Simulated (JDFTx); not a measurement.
An input for JDFTx (a modified build) (NbB2(1 0 -1 0), linear PCM (GLSSA13), ethylene carbonate, 1 M NaF; bohr, hartree) and the course of its log:

```
lattice \
  5.8791080680 0.0000000000 0.0000000000 \
  0.0000000000 6.3215307294 0.0000000000 \
  0.0000000000 0.0000000000 42.1408925792
coords-type Lattice
ion B 0.7028020910 0.5000000000 -0.1300699835 0
ion B 0.2028020910 0.5000000000 -0.1053907394 0
ion B 0.2028020910 0.5000000000 -0.0201366440 0
ion B 0.7028020910 0.5000000000 0.0201366440 0
ion B 0.7028020910 0.5000000000 0.1053907394 0
ion B 0.2028020910 0.5000000000 0.1300699835 0
ion Nb 0.7028020910 0.0000000000 -0.0604099320 0
ion Nb 0.2028020910 0.0000000000 0.0604099320 0
ion-species pseudo/b_pbe_v1.4.upf
ion-species pseudo/nb_pbe_v1.upf
elec-cutoff 20 100
elec-ex-corr gga-PBE
coulomb-interaction Slab 001
coulomb-truncation-embed 0 0 0
kpoint-folding 8 6 1
elec-smearing Fermi 0.01
elec-n-bands 35
electronic-scf nIterations 100 energyDiffThreshold 1e-08
fluid LinearPCM
pcm-variant GLSSA13
fluid-solvent EC
fluid-cation Na+ 1
fluid-anion F- 1
fluid-minimize nIterations 400 knormThreshold 1e-12
wavefunction read vac.wfns
elec-initial-eigenvals vac.eigenvals
dump-name f1.$VAR
dump End State Ecomponents EigStats BandEigs Forces ElecDensity IonicPositions Fillings Kpoints Dtot FluidDebug BoundCharge FluidDensity
```

```
[one cycle in 5 is shown, and the last three; fluid-solver lines are left out]
	FillingsUpdate:  mu: -0.154388639  nElectrons: 44.000000
SCF: Cycle:  0   F: -131.665064332105118   dF: +1.078e-03   |Residual|: 2.727e-02   |deigs|: 3.024e-04
	FillingsUpdate:  mu: -0.116611320  nElectrons: 44.000000
SCF: Cycle:  5   F: -131.676179119678210   dF: -1.420e-04   |Residual|: 1.136e-02   |deigs|: 4.691e-04
	FillingsUpdate:  mu: -0.082233518  nElectrons: 44.000000
SCF: Cycle: 10   F: -131.708031731475813   dF: -1.108e-02   |Residual|: 3.165e-02   |deigs|: 5.633e-03
	FillingsUpdate:  mu: -0.115279535  nElectrons: 44.000000
SCF: Cycle: 15   F: -131.677576424051352   dF: +4.878e-02   |Residual|: 1.189e-02   |deigs|: 3.686e-02
	FillingsUpdate:  mu: -0.084497986  nElectrons: 44.000000
SCF: Cycle: 20   F: -131.702776703565405   dF: -3.608e-02   |Residual|: 1.890e-02   |deigs|: 5.594e-02
	FillingsUpdate:  mu: -0.112214222  nElectrons: 44.000000
SCF: Cycle: 25   F: -131.679627924145365   dF: +2.666e-03   |Residual|: 2.188e-02   |deigs|: 9.468e-04
	FillingsUpdate:  mu: -0.055092057  nElectrons: 44.000000
SCF: Cycle: 30   F: -131.783230474715310   dF: -6.076e-02   |Residual|: 2.745e-02   |deigs|: 2.082e-02
	FillingsUpdate:  mu: -0.101531517  nElectrons: 44.000000
SCF: Cycle: 35   F: -131.688866340894663   dF: +4.401e-02   |Residual|: 2.185e-02   |deigs|: 2.726e-02
	FillingsUpdate:  mu: +0.009652115  nElectrons: 44.000000
SCF: Cycle: 40   F: -131.012332657454294   dF: -6.650e+00   |Residual|: 1.389e-01   |deigs|: 2.196e-02
	FillingsUpdate:  mu: -0.016514707  nElectrons: 44.000000
SCF: Cycle: 45   F: -131.942114685119861   dF: -3.286e-03   |Residual|: 6.944e-02   |deigs|: 9.327e-03
	FillingsUpdate:  mu: -0.090507404  nElectrons: 44.000000
SCF: Cycle: 50   F: -131.692833252573053   dF: -1.358e-02   |Residual|: 1.189e-02   |deigs|: 8.534e-03
	FillingsUpdate:  mu: -0.104225557  nElectrons: 44.000000
SCF: Cycle: 55   F: -131.684860150041942   dF: +2.503e-03   |Residual|: 2.436e-02   |deigs|: 1.245e-03
	FillingsUpdate:  mu: -0.123450123  nElectrons: 44.000000
SCF: Cycle: 60   F: -131.672350193819710   dF: +4.715e-04   |Residual|: 2.843e-02   |deigs|: 1.006e-03
	FillingsUpdate:  mu: -0.110390847  nElectrons: 44.000000
SCF: Cycle: 65   F: -131.678282606761002   dF: +4.873e-03   |Residual|: 1.387e-02   |deigs|: 7.975e-03
	FillingsUpdate:  mu: -0.109737213  nElectrons: 44.000000
SCF: Cycle: 70   F: -131.676830224913886   dF: +9.907e-04   |Residual|: 1.148e-02   |deigs|: 3.368e-03
	FillingsUpdate:  mu: -0.090191803  nElectrons: 44.000000
SCF: Cycle: 75   F: -131.687267430224608   dF: -1.182e-02   |Residual|: 1.132e-02   |deigs|: 2.065e-02
	FillingsUpdate:  mu: -0.128861905  nElectrons: 44.000000
SCF: Cycle: 80   F: -131.670470268356496   dF: +2.624e-03   |Residual|: 3.327e-02   |deigs|: 5.784e-03
	FillingsUpdate:  mu: +0.003961624  nElectrons: 44.000000
SCF: Cycle: 85   F: -131.840359324375157   dF: -1.500e+00   |Residual|: 1.004e-01   |deigs|: 1.332e-02
	FillingsUpdate:  mu: -0.086860186  nElectrons: 44.000000
SCF: Cycle: 90   F: -131.719155942732442   dF: +1.200e-02   |Residual|: 1.901e-02   |deigs|: 1.634e-03
	FillingsUpdate:  mu: +0.009339930  nElectrons: 44.000000
SCF: Cycle: 95   F: -131.869771451900590   dF: +1.368e-01   |Residual|: 1.025e-01   |deigs|: 4.632e-02
	FillingsUpdate:  mu: +0.001934399  nElectrons: 44.000000
SCF: Cycle: 97   F: -131.970016133959973   dF: -7.398e-01   |Residual|: 9.084e-02   |deigs|: 4.869e-02
	FillingsUpdate:  mu: -0.082717410  nElectrons: 44.000000
SCF: Cycle: 98   F: -131.724742182450029   dF: +2.453e-01   |Residual|: 2.301e-02   |deigs|: 9.327e-02
	FillingsUpdate:  mu: -0.062794341  nElectrons: 44.000000
SCF: Cycle: 99   F: -131.768089659027225   dF: -4.335e-02   |Residual|: 2.689e-02   |deigs|: 1.765e-02
SCF: None of the convergence criteria satisfied after 100 iterations.
IonicMinimize: Iter:   0  F: -131.768089659027225  |grad|_K:  0.000e+00
IonicMinimize: Converged (|grad|_K<1.000000e-04).
```

This run gave no converged result. The electronic loop ended without meeting its threshold, so the last energy, levels and forces aren't results.
